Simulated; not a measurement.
The cell whose phonons are given is a generated cell of Mo: the first start was made by placing the elements on the sites of a structure type, and the end was not matched to a known phase here, so it may be hypothetical. Known forms of Mo include space group No. 229.

Phonons of a relaxed structure of Mo by density-functional perturbation theory (low response-accuracy setting, no LO–TO term) at Γ and zone-boundary points with q components 0 or ½ of the primitive reciprocal vectors. The numbers are results of PBE (plane waves to 420 eV, PAW, scalar-relativistic), not measurements. Γ-centred k-mesh 8×8×8, Fermi–Dirac smearing 0.05 eV. The values are rounded to 5 cm⁻¹; in metals and narrow-gap cells they move by 10 % and more with mesh and smearing.

```xyz
8
Lattice="5.0443 0.0000 0.0000 0.0000 5.0443 0.0000 0.0000 0.0000 5.0443" Properties=species:S:1:pos:R:3 pbc="T T T"
Mo     1.2611     0.0000     2.5222
Mo     3.7833     0.0000     2.5222
Mo     0.0000     2.5222     1.2611
Mo     0.0000     2.5222     3.7833
Mo     2.5222     1.2611     0.0000
Mo     2.5222     3.7833     0.0000
Mo     0.0000     0.0000     0.0000
Mo     2.5222     2.5222     2.5222
```

Space group Pm-3n (No. 223).

```csv
q,wavenumbers (cm⁻¹; i marks imaginary)
Γ,"0 (×3), 120 (×3), 150 (×6), 170 (×3), 220 (×3), 240 (×3), 255, 265 (×2)"
"X (½, 0, 0)","85 (×2), 90 (×2), 135 (×2), 160 (×2), 170 (×4), 175 (×2), 195 (×2), 210 (×2), 230 (×2), 235 (×2), 260 (×2)"
"M (½, ½, 0)","95, 115 (×2), 120, 145 (×2), 155, 160, 170, 180 (×3), 185 (×2), 190 (×2), 205, 215 (×2), 230, 235 (×3), 270"
"R (½, ½, ½)","150 (×4), 155 (×6), 180 (×6), 215 (×2), 230 (×6)"
```

No instability shows at these points (nothing beyond 15i cm⁻¹, the threshold used here). Other wavevectors were not sampled, so this does not prove stability.

No spin polarisation in the result.
